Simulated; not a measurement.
AlB2:
```
CELL_PARAMETERS angstrom
      2.99547     0.00000     0.00000
     -1.49773     2.59415     0.00000
      0.00000     0.00000     3.26216
ATOMIC_POSITIONS crystal
  Al 0.00000 0.00000 0.00000
  B  0.66667 0.33333 0.50000
  B  0.33333 0.66667 0.50000
```

Relaxed with r²SCAN. Special points in fractions of this cell's reciprocal vectors: Γ (0.000, 0.000, 0.000); M (0.500, 0.000, 0.000); K (0.333, 0.333, 0.000); A (0.000, 0.000, 0.500); L (0.500, 0.000, 0.500); H (0.333, 0.333, 0.500).

List the band energies nearest the Fermi level at these points for r²SCAN in a plane-wave PAW code.

In eV from the Fermi level; about four levels below and three above (degenerate sets whole), none deeper than 8.9 eV; … stands for higher levels left out; points with the same levels are listed once.

| k | below | above |
|---|---|---|
| Γ | -5.73 -1.87 -1.87 -0.80 | 3.40 3.40 7.15 |
| M | -5.15 -1.73 | 0.98 1.25 3.38 |
| K | – | 0.10 0.10 4.34 4.34 |
| A | -1.15 -1.15 | 4.50 4.50 6.83 |
| L | -7.59 -5.46 -4.42 | 3.80 4.99 5.27 |
| H | -8.76 -5.78 -5.78 -1.51 | 9.63 … |

Space group P6/mmm. The cell was relaxed with r²SCAN under the symmetry of its start; of distortions, only those at the zone centre were tested.

Potentials: the later of the program's two PAW sets.
